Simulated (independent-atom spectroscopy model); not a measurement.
Simulated ion backscattering from a thin film (Rutherford cross sections with L'Ecuyer screening, mean atomic weights, no energy loss or resonances); ideal resolution, and atoms about as light as the ion give no peak. Conditions: 2 MeV ⁴He ions, scattering angle 170°.

**Question.** Which composition gives this spectrum?

| energy (keV) | relative intensity |
| --- | --- |
| 1714 | 17.8 |
| 1786 | 19.6 |
| 1854 | 100.0 |

In this model the signal per atom, relative to the largest, is 0.296 for the peak at 1714, 0.491 for the peak at 1786, 1.00 for the peak at 1854.

A. Ce₂Bi₁₀Rh₃
B. Ce₂Bi₁₀Rh₅
C. Ce₂Bi₅Rh₃
D. CeBiRh

**Answer.** C. Assignments: 1714 Rh, 1786 Ce, 1854 Bi. Intensity over signal per atom gives Rh 17.8/0.296 ≈ 60, Ce 19.6/0.491 ≈ 40, Bi 100.0/1.00 ≈ 100, in the ratio 3 : 2 : 5.
